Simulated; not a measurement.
Task: Each is relaxed and computed with plane-wave PAW PBEsol. Which is the only metal?
A) SiC, CsCl type
B) Si3N4, Fd-3m (Si on 16c, Si on 8b, N on 32e)
C) AlSiCN, P3m1 (Al on 1b, Si on 1c, C on 1b, N on 1c)
D) MgO, CsCl type

Result: A, SiC, CsCl type. SiC: metal; AlSiCN: gap 3.26 eV (indirect); MgO: gap 2.47 eV (indirect); Si3N4: gap 3.29 eV (indirect). Constructed cells (a structure type filled with these elements, in neither database checked): SiC, CsCl type. Not the usual ambient phase: SiC, CsCl type; MgO, CsCl type; Si3N4, Fd-3m (the spinel form, made at high pressure). Standing as an ambient phase not checked: AlSiCN, P3m1 (Al on 1b, Si on 1c, C on 1b, N on 1c). Unstable at this level: SiC, CsCl type; MgO, CsCl type. All cells were relaxed under the symmetry of their starts (and spin orders); stability against distortions was not tested throughout.

Potentials: the later of the program's two PAW sets.
